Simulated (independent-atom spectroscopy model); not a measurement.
## Er₃SiCuS₇: electron backscattering and penetration

Material: Er₃SiCuS₇, density 5.787 g/cm³ (from a DFT-relaxed cell). Monte Carlo simulation with 6000 electron tracks, free-atom Dirac elastic cross sections and the Joy-Luo stopping power; no straggling, secondaries or channelling.

Input settings:

```yaml
task: "sem"
elements: ["Er", "Si", "Cu", "S"]
counts: [3, 1, 1, 7]
density: 5.787   # g/cm^3
beam_energy: [2, 10, 20]   # keV
tilt: 0   # deg
```

Beam tilt 0° from the normal.

| beam (keV) | backscatter coefficient | mean exit energy / beam energy | depth holding 99 % of tracks (nm) | median deposition depth (nm) | radius holding 90 % of exits (nm) |
| --- | --- | --- | --- | --- | --- |
| 2 | 0.35 | 0.70 | 51 | 15 | 23 |
| 10 | 0.35 | 0.72 | 530 | 160 | 280 |
| 20 | 0.35 | 0.72 | 1600 | 490 | 870 |

Run: 1.2 s of CPU time on 1 thread of Intel(R) Xeon(R) Processor @ 2.60GHz (shared host), peak memory 0.87 GiB.
